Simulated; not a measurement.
Input:

CuI:
```xyz
4
Lattice="4.2448 0.0000 0.0000 -2.1224 3.6761 0.0000 0.0000 0.0000 7.0031" Properties=species:S:1:pos:R:3 pbc="T T T"
Cu     2.1224     1.2254     6.1160
Cu     0.0000     2.4508     2.6145
I      2.1224     1.2254     3.5132
I      0.0000     2.4508     0.0117
```

This is the r²SCAN-relaxed structure.

All from r²SCAN in a plane-wave PAW code, unless another level is named. Estimate the Bader charges.

Cu +0.38, I -0.38 e.

Space group P6_3mc (wurtzite). The workflow started from a Materials Project entry (that database holds measured and hypothetical structures alike); the Crystallography Open Database files this formula in space group No. 186, but the cells were not matched. It is not the phase usual at ambient conditions (space group No. 216). Symmetry was held in the r²SCAN relaxation; whether a distortion lowers the energy is not shown. No spin polarisation was allowed. Spin–orbit coupling is left out wherever it is not named.

Potentials: the later of the program's two PAW sets.
